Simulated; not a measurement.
A starting guess for TaSi:

```yaml
crystal:
  lattice:
    - [-1.69767, 1.69767, 5.74747]
    - [1.69767, -1.69767, 5.74747]
    - [1.69767, 1.69767, -5.74747]
  atoms:
    - { symbol: Ta, position: [0.50000, 0.50000, 0.00000] }
    - { symbol: Ta, position: [0.25000, 0.75000, 0.50000] }
    - { symbol: Si, position: [0.91600, 0.91600, 0.00000] }
    - { symbol: Si, position: [0.66600, 0.16600, 0.50000] }
```

### Question
What pressure and largest force component does the unnamed program at the PBE level (PAW) find here?

### Answer
5.6 GPa and 0.05 eV/Å.

### Question
Cell and atoms are relaxed under the start's symmetry. What changes?

### Answer
The volume grows by 3.3 % and the energy changes by -10 meV/atom; space group I4_1md. Structure at the end of this first relaxation, on a coarse k-mesh:
```yaml
crystal:
  lattice:
    - [-1.70637, 1.70637, 5.87562]
    - [1.70637, -1.70637, 5.87562]
    - [1.70637, 1.70637, -5.87562]
  atoms:
    - { symbol: Ta, position: [0.50064, 0.50064, 0.00000] }
    - { symbol: Ta, position: [0.25064, 0.75064, 0.50000] }
    - { symbol: Si, position: [0.91536, 0.91536, 0.00000] }
    - { symbol: Si, position: [0.66536, 0.16536, 0.50000] }
```

The cell is a constructed one: a structure type filled with these elements; neither database checked (COD, Materials Project) lists it. Whether it is the stable phase at ambient conditions was not checked. Symmetry was held in the PBE relaxation; its stability against distortions is not shown here. No spin polarisation was allowed. Scalar-relativistic: spin–orbit coupling is off unless named, which matters more the heavier the elements.

Potentials: the later of the program's two PAW sets.
